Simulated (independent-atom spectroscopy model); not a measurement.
Simulated ion backscattering from a thin film (Rutherford cross sections with L'Ecuyer screening, mean atomic weights, no energy loss or resonances); ideal resolution, and atoms about as light as the ion give no peak. Conditions: 2 MeV ⁴He ions, scattering angle 170°.

**Question.** Every element of the compound shows at least one peak. Which elements are present, and in what ratio?

```csv
energy (keV),relative intensity
1034,9.1
1215,65.8
1472,37.7
1672,100.0
```

In this model the signal per atom, relative to the largest, is 0.0905 for the peak at 1034, 0.165 for the peak at 1215, 0.377 for the peak at 1472, 1.00 for the peak at 1672.

**Answer.** YMgCrS₄. Assignments: 1034 Mg, 1215 S, 1472 Cr, 1672 Y. Intensity over signal per atom gives Mg 9.1/0.0905 ≈ 100, S 65.8/0.165 ≈ 400, Cr 37.7/0.377 ≈ 100, Y 100.0/1.00 ≈ 100, in the ratio 1 : 4 : 1 : 1.
